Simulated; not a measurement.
Total density of states per atom from plane-wave PAW r²SCAN, in 0.25 eV bins, energy from the Fermi level:

| E (eV) | states/eV/atom |
|---|---|
| -7.85 | 0.00 |
| -7.60 | 0.00 |
| -7.35 | 0.00 |
| -7.10 | 0.00 |
| -6.85 | 0.20 |
| -6.60 | 0.47 |
| -6.35 | 0.38 |
| -6.10 | 0.48 |
| -5.85 | 4.43 |
| -5.60 | 0.88 |
| -5.35 | 0.36 |
| -5.10 | 0.36 |
| -4.85 | 0.27 |
| -4.60 | 0.98 |
| -4.35 | 0.34 |
| -4.10 | 0.32 |
| -3.85 | 0.52 |
| -3.60 | 0.69 |
| -3.35 | 0.64 |
| -3.10 | 0.52 |
| -2.85 | 0.60 |
| -2.60 | 0.53 |
| -2.35 | 0.57 |
| -2.10 | 0.63 |
| -1.85 | 0.47 |
| -1.60 | 0.29 |
| -1.35 | 0.16 |
| -1.10 | 0.89 |
| -0.85 | 0.13 |
| -0.60 | 0.16 |
| -0.35 | 0.20 |
| -0.10 | 0.40 |
| 0.15 | 2.20 |
| 0.40 | 0.53 |
| 0.65 | 0.41 |
| 0.90 | 0.70 |
| 1.15 | 1.59 |
| 1.40 | 1.32 |
| 1.65 | 0.80 |
| 1.90 | 0.70 |
| 2.15 | 0.80 |
| 2.40 | 0.78 |
| 2.65 | 0.83 |
| 2.90 | 0.77 |
| 3.15 | 0.85 |
| 3.40 | 0.80 |
| 3.65 | 0.72 |
| 3.90 | 0.76 |
| 4.15 | 0.78 |
| 4.40 | 0.58 |
| 4.65 | 0.48 |

Problem. Which of these materials gives this?
(A) Al3Cr, I4/mmm (Al on 4d, Al on 2b, Cr on 2a)
(B) AlNi3, Cu3Au type
(C) TbAl2Ge2, P-3m1 (Tb on 1a, Al on 2d, Ge on 2d)
(D) Al3Pd2, La2O3 or Ni2Al3 type

Solution. C, TbAl2Ge2, P-3m1 (Tb on 1a, Al on 2d, Ge on 2d). Within 0.5 eV of the Fermi level: Tb 4f 66 %, Tb 5d 15 %, Al 3p 7 %. Projections are on Löwdin-orthogonalised atomic valence shells; empty p or d shells of many metals are not among them.

The workflow started from a Materials Project entry (that database holds measured and hypothetical structures alike); the Crystallography Open Database files this formula in space group No. 164, but the cells were not matched. Its standing as an ambient phase is unchecked. The r²SCAN relaxation kept the symmetry of its start; its stability against distortions is not shown here. The final state is ferromagnetic, the only order run, not a proven ground state. The cell computed holds one magnetic atom, so no antiferromagnetic order was within reach. The 4f shell is in the valence, and the state reached may lie above the lowest one. Other orbital occupations within this spin state were not tried. No Hubbard U is applied. Spin–orbit coupling is left out wherever it is not named.

Potentials: the later of the program's two PAW sets.
